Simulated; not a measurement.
Formation energies at 0 K from PBE (plane waves, PAW), against the elements in the same set-up, with no fitted corrections:

| phase | ΔH_f (eV/atom) |
|---|---|
| Y3Ge, Fm-3m (Ge on 4a, Y on 4b, Y on 8c) | -0.092 |
| Y5Ge4, Pnma (Pearson symbol oP36) | -0.897 |
| Y2Ge, P4/nmm (Y on 2a, Y on 2c, Ge on 2c) | -0.643 |
| YGe, Cmcm (Ge on 4c, Y on 4c) | -0.906 |

Problem. Is YGe, Cmcm (Ge on 4c, Y on 4c) stable against these phases and the elements?

Solution. The lowest competing mixture is 0.90 Y5Ge4 + 0.10 Ge (fractions of atoms) at -0.807 eV/atom, so it lies 99 meV/atom below it and is stable within this set. The full set behind this holds at least three quarters of the ordered compounds of these elements in the selection from the Crystallography Open Database that was checked; others could change the result.

Constructed cells (a structure type filled with these elements, in neither database checked): Y3Ge, Fm-3m (Ge on 4a, Y on 4b, Y on 8c); Y2Ge, P4/nmm (Y on 2a, Y on 2c, Ge on 2c). Built on a structure type that need not be the filed one of that space group: YGe, Cmcm (Ge on 4c, Y on 4c). Standing as an ambient phase not checked: YGe, Cmcm (Ge on 4c, Y on 4c); Y5Ge4, Pnma (Pearson symbol oP36). All cells were relaxed under the symmetry of their starts (and spin orders); stability against distortions was not tested throughout. Rows with no word on spin ran without spin polarisation. Scalar-relativistic: spin–orbit coupling is off unless named, which matters more the heavier the elements.

Potentials: the later of the program's two PAW sets.

Formation energies count from the lowest solids of the elements computed at the same level, not from gases.
